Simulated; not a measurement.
# Phonons of ThAu2 in the AlB2-type structure

The computed numbers are results of PBEsol, scalar-relativistic (no spin polarisation) in a plane-wave PAW code at 420 eV, Gaussian smearing of 0.15 eV; PAW files: the program's generated set soft_2.

```
CELL_PARAMETERS angstrom
4.75005 0.00000 0.00000
-2.37503 4.11367 0.00000
0.00000 0.00000 3.35720
ATOMIC_POSITIONS crystal
Th 0.00000 0.00000 0.00000
Au 0.33333 0.66667 0.50000
Au 0.66667 0.33333 0.50000
```

The start was a prototype's sites filled with these elements; the Crystallography Open Database holds the compound in this structure.

Force constants come from finite displacements in a 2×2×2 supercell (the unit cell's 8×8×10 k-mesh, folded to it); the long-range dipole term is not included. Points in reciprocal vectors of this cell: Γ = (0.000, 0.000, 0.000), M = (0.500, 0.000, 0.000), K = (0.333, 0.333, 0.000), A = (0.000, 0.000, 0.500), L = (0.500, 0.000, 0.500), H = (0.333, 0.333, 0.500).

Task: Is the structure dynamically stable along this path, and where does the spectrum end?

Result: Yes: no branch is imaginary beyond numerical noise. The highest frequency is 157 cm⁻¹, at H. Points that don't fit the supercell are interpolated.

Frequencies at the named points (cm⁻¹, imaginary ones negative):
```tsv
point	ω (cm⁻¹)
Γ	0 0 0 68 83 93 93 146 146
M	51 54 61 69 75 86 105 135 154
K	49 60 60 70 80 80 121 121 155
A	48 65 65 68 68 73 105 145 145
L	20 56 58 76 90 94 96 138 151
H	38 38 50 87 87 99 114 114 157
```

Task: What does the harmonic approximation give for the vibrational free energy, entropy and heat capacity?

Result: Zero-point energy 16.1 meV/atom.
```tsv
T (K)	F_vib (meV/atom)	S (J/K per mole of atoms)	C_V (J/K per mole of atoms)
100	5.1	23.6	21.7
200	-28.4	39.6	24.0
300	-74.8	49.4	24.5
400	-129.9	56.5	24.7
500	-191.5	62.0	24.8
600	-258.2	66.6	24.8
700	-329.2	70.4	24.9
800	-403.9	73.7	24.9
900	-481.9	76.6	24.9
1000	-562.7	79.3	24.9
```

The highest mode, 157 cm⁻¹, is worth 230 K. At 300 K the heat capacity has reached 98 % of the classical limit 3R = 24.9 J/K per mole of atoms, since all modes lie under k_BT.

The crystal is a metal or nearly so; low and unstable modes depend on mesh and smearing.

Cost: 4.7 min on 4 threads of Arm Neoverse V2 (shared host), peak memory 4.3 GiB.

Spin–orbit coupling, which matters for such heavy elements, is left out.
